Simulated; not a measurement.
BaCd2P2:
Space group P-3m1 (No. 164); a = 4.423 Å, b = 4.423 Å, c = 7.600 Å, α = 90.00°, β = 90.00°, γ = 120.00°

```json
[
 {"atom": "Ba", "site": "1a", "symmetry": "-3m.", "x": "0.0000", "y": "0.0000", "z": "0.0000"},
 {"atom": "Cd", "site": "2d", "symmetry": "3m.", "x": "0.6667", "y": "0.3333", "z": "0.3693"},
 {"atom": "P", "site": "2d", "symmetry": "3m.", "x": "0.3333", "y": "0.6667", "z": "0.2676"}
]
```

Relaxed at zero pressure with plane-wave PAW r²SCAN.

Question: The volume is lowered by 9 % and shape and atoms relax at that volume. What pressure results, and how do the axes share the change?

Answer: 6.5 GPa; a -3.0 %, b -3.0 %, c -3.4 %; the energy rises by 43 meV/atom.

Question: The gap sampled on the k-mesh is 1.12 eV before. And after?

Answer: 1.33 eV.

Question: Give the new structure.

Answer: 
Space group P-3m1 (No. 164); a = b = 4.292 Å, c = 7.343 Å, α = β = 90.00°, γ = 120.00°

| atom | site | symmetry | x | y | z |
|---|---|---|---|---|---|
| Ba | 1a | -3m. | 0.0000 | 0.0000 | 0.0000 |
| Cd | 2d | 3m. | 0.6667 | 0.3333 | 0.3683 |
| P | 2d | 3m. | 0.3333 | 0.6667 | 0.2635 |

The phase is kept; no other phase was compared at this pressure.

The workflow started from a Materials Project entry (that database holds measured and hypothetical structures alike); the Crystallography Open Database copy checked does not list it. Its standing as an ambient phase is unchecked. The cell was relaxed with r²SCAN under the symmetry of its start; whether a distortion lowers the energy is not shown. Scalar-relativistic: spin–orbit coupling is off unless named, which matters more the heavier the elements.

Potentials: the later of the program's two PAW sets.
